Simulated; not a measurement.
CdS (NiAs type, space group No. 194) under volume change, PBE (plane waves, PAW), shape and atoms relaxed at each volume.

```csv
V (Å³/atom),E − E(relaxed) (meV/atom),P (GPa),gap on the k-mesh (eV)
19.186,45.0,8.30,0.95
19.818,18.8,5.05,0.81
20.451,4.4,2.31,0.67
21.083,0.0,0.00,0.55
21.715,3.9,-1.95,0.43
22.348,15.0,-3.59,0.31
22.980,31.9,-4.96,0.20
```

### Question
What does a third-order Birch–Murnaghan fit give for V₀, B₀ and B′?

### Answer
V₀ = 21.08 Å³/atom, B₀ = 70.5 GPa, B′ = 4.7.

### Question
How does the gap respond to pressure near equilibrium?

### Answer
dE_g/d ln V ≈ -4.1 eV, so dE_g/dP = −(dE_g/d ln V)/B₀ ≈ 59 meV/GPa (for the gap sampled on this mesh).

Space group P6_3/mmc (NiAs type). A made-up cell: these elements were put on the sites of a structure type; neither database checked (COD, Materials Project) lists it. It is not the phase usual at ambient conditions (space group No. 186, 216). Symmetry was held in the PBE relaxation; its stability against distortions is not shown here. Scalar-relativistic: spin–orbit coupling is off unless named, which matters more the heavier the elements.

Potentials: the later of the program's two PAW sets.
